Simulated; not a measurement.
A starting guess for BN:

```
CELL_PARAMETERS angstrom
      0.00000     1.72508     1.72508
      1.72508     0.00000     1.72508
      1.72508     1.72508     0.00000
ATOMIC_POSITIONS crystal
  N  0.00000 0.00000 0.00000
  B  0.50000 0.50000 0.50000
```

**Question.** What pressure does DFT-PBE with PAW potentials find here?

**Answer.** 19.1 GPa.

**Question.** Cell and atoms are relaxed under the start's symmetry. What changes?

**Answer.** The volume grows by 4.7 % and the energy changes by -14 meV/atom; space group Fm-3m. Structure at the end of this first relaxation, on a 12×12×12 k-mesh:
```
CELL_PARAMETERS angstrom
      0.00000     1.75169     1.75169
      1.75169     0.00000     1.75169
      1.75169     1.75169     0.00000
ATOMIC_POSITIONS crystal
  N  0.00000 0.00000 0.00000
  B  0.50000 0.50000 0.50000
```

The cell is a constructed one: a structure type filled with these elements; neither database checked (COD, Materials Project) lists it. It is not the phase usual at ambient conditions (layered hexagonal BN, space group No. 194). Symmetry was held in the PBE relaxation; its stability against distortions is not shown here.

Potentials: the later of the program's two PAW sets.
